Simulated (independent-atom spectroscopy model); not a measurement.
## Angle-resolved photoemission from 0.32 nm Pt on Al₂O₃

Calculated: angle-resolved photoelectron peak ratio of a uniform film on a substrate, with effective attenuation lengths from TPP-2M inelastic mean free paths (nominal band gaps) corrected for elastic scattering by the single-scattering albedo, Dirac-Hartree-Slater cross sections, magic-angle geometry in the dipole approximation. Angles are from the surface normal. Film Pt (21.06 g/cm³) on Al₂O₃ (3.95 g/cm³), photon energy 1486.7 eV, peaks Pt 4d5/2 (film) and O 1s (substrate).

Attenuation lengths: 1.01 nm for the film peak in the film, 0.864 nm for the substrate peak in the film and 2.06 nm in the substrate.

The ratio is R = R∞·[1 − exp(−d/(L_f cos θ))]/exp(−d/(L_s cos θ)), with L_f and L_s the first two lengths and R∞ = 1.771 the ratio of the bulk signals, which holds the third.

| emission angle (°) | film/substrate ratio |
| --- | --- |
| 0 | 0.698 |
| 10 | 0.712 |
| 20 | 0.754 |
| 30 | 0.835 |
| 40 | 0.976 |
| 45 | 1.08 |
| 50 | 1.23 |
| 55 | 1.44 |
